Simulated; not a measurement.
BaN:
```
BaN
1.0
    0.00000     3.02923     3.02923
    3.02923     0.00000     3.02923
    3.02923     3.02923     0.00000
Ba N
1 1
Direct
  0.00000   0.00000   0.00000
  0.75000   0.75000   0.75000
```

Relaxed with PBE. Special points in fractions of this cell's reciprocal vectors: Γ (0.000, 0.000, 0.000); X (0.500, 0.000, 0.500); U (0.625, 0.250, 0.625); K (0.375, 0.375, 0.750); L (0.500, 0.500, 0.500); W (0.500, 0.250, 0.750).

**Question.** List the band energies nearest the Fermi level at these points for PBE in a plane-wave PAW code.

**Answer.** In eV from the Fermi level; about four levels below and three above (degenerate sets whole), none deeper than 8.9 eV; points with the same levels are listed once.

```
k              below                above
-  -----------------  -------------------
Γ  -0.95 -0.95 -0.95       2.24 6.19 6.19
X              -1.36       0.35 0.35 3.60
U              -0.92       0.08 0.16 3.51
L  -0.51 -0.51 -0.14  4.09 5.94 5.94 5.94
W        -0.52 -0.42       0.27 3.65 4.34
```

Space group F-43m (zinc blende). The start of the workflow was typed in or built on a structure type; neither database checked (COD, Materials Project) lists it. Whether it is the stable phase at ambient conditions was not checked. Symmetry was held in the PBE relaxation; its stability against distortions is not shown here. Its formation energy is positive at this level, so the cell may be metastable or incomplete. With an odd number of electrons in the cell and no spin polarisation, the count alone makes it a metal. Magnetic order was not tried: the hole in the narrow N 2p bands favours ferromagnetism, which would split the levels near the Fermi level by spin. Scalar-relativistic: spin–orbit coupling is off unless named, which matters more the heavier the elements.

Potentials: the earlier of the program's two PAW sets.
